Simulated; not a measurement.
# InSb: reading a single point

```
In Sb
1.0
     0.00000    3.18892    3.18892
     3.18892    0.00000    3.18892
     3.18892    3.18892    0.00000
In Sb
1 1
Direct
  0.00000 0.00000 0.00000
  0.25000 0.25000 0.25000
```

Single point with PBE, no spin polarisation. Cutoff 420 eV, PAW datasets, 9×9×9 Γ-centred k mesh, fermi-dirac filling (width 0.0302 eV).

Stress: The pressure is 5.8 GPa (compression positive), so with the atoms held at these fractions the cell would first expand.
Electronic structure: The gap is 0.08 eV, direct at the points sampled.
Contacts: In–Sb at 2.76 Å: least valence density 0.38 e/Å³ and ELF 0.53 there. Both are smooth PAW fields, read partly inside the augmentation spheres.
Charges: Bader charges in e: In +0.45, Sb -0.45. In the mean In gives up most and Sb takes most.

Origin: a known structure type with other elements, at an estimated volume, so it need not be a known compound. Caveats: no spin-orbit coupling, which can shift this gap by tenths of an eV; the gap is not wide against the smearing.

Time and hardware: the run behind this (2 atoms in its input) needed 16 s of wall time on one thread (processor not recorded). The program was a development build.
